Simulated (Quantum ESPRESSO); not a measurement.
AlGaN₂, space group P-4m2 (No. 115):

```xyz
4
Lattice="3.1409 0.0000 0.0000 0.0000 3.1409 0.0000 0.0000 0.0000 4.4238" Properties=species:S:1:pos:R:3 pbc="T T T"
Al     1.5704     1.5704     2.2119
Ga     0.0000     0.0000     0.0000
N      1.5704     0.0000     3.2659
N      0.0000     1.5704     1.1579
```
The cell comes from the Materials Project (a computed structure). It is AlGaN2 in P-4m2; whether this form has been observed was not checked. Stability against distortions was not tested.

| site | Wyckoff letter | site symmetry |
|---|---|---|
| Al | c | -4m2 |
| Ga | a | -4m2 |
| N | g | 2mm |

Cores are frozen. Against all-electron runs on small test molecules, this scheme's |Vzz| missed by −7 % on Al, −8 % on Ga, under 1 % on N.

### Question
Where does symmetry force the field gradient to vanish or to be axial, and what does the PAW reconstruction of the field gradient on a scalar-relativistic PBE ground state (a modified build of Quantum ESPRESSO, JTH datasets) give?

### Answer
| site | by symmetry | Vzz (a.u.) | η_Q |
|---|---|---|---|
| Al | axial, η = 0 (an axis of order 3 or more) | 0.046 | 0.00 |
| Ga | axial, η = 0 (an axis of order 3 or more) | -0.098 | 0.00 |
| N | η is free | -0.198 | 0.79 |
